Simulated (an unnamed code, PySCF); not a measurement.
## CAuClO (SMILES [O+]#[C-]->[Au][Cl]): values from several kinds of calculation

**Molecular properties.** Dipole moment: 5.25 D (HF/def2-TZVPD, PySCF) [1]. Dipole moment: 3.41 D (PBE/def2-TZVPD, PySCF) [2]. Dipole moment: 3.54 D (PBE/def2-TZVPD, PySCF) [1]. Dipole moment: 3.60 D (r2SCAN/def2-TZVPD, PySCF) [2]. Highest occupied level: -11.04 eV (HF/def2-TZVPD, PySCF) [1]. Highest occupied level: -7.10 eV (PBE/def2-TZVPD, PySCF) [2]. Highest occupied level: -7.07 eV (PBE/def2-TZVPD, PySCF) [1]. Highest occupied level: -7.36 eV (r2SCAN/def2-TZVPD, PySCF) [2]. Mean static polarisability: 54.7 bohr³ (HF/def2-TZVPD, PySCF) [1]. Mean static polarisability: 66.2 bohr³ (PBE/def2-TZVPD, PySCF) [1]. Mean static polarisability: 65.6 bohr³ (PBE/def2-TZVPD, PySCF) [2]. Mean static polarisability: 63.4 bohr³ (r2SCAN/def2-TZVPD, PySCF) [2]. Orbital gap: 11.92 eV (HF/def2-TZVPD, PySCF) [1]. Orbital gap: 3.69 eV (PBE/def2-TZVPD, PySCF) [1]. Orbital gap: 3.78 eV (PBE/def2-TZVPD, PySCF) [2]. Orbital gap: 4.19 eV (r2SCAN/def2-TZVPD, PySCF) [2]. Atomisation energy De: 1568.4 kJ/mol (RI-MP2/CBS(def2-TZVPPD,def2-QZVPPD)+[CCSD(T)-MP2]/def2-TZVPPD, the unnamed code) [3].

[1] gas phase, geometry B3LYP-D3(BJ)/def2-SVP. [2] gas phase, geometry PBE0-D3(BJ)/def2-SVP. [3] geometry B3LYP-D3(BJ)/def2-TZVP (unnamed code). Frozen core, no spin-orbit coupling.

Read each number with its level of theory.
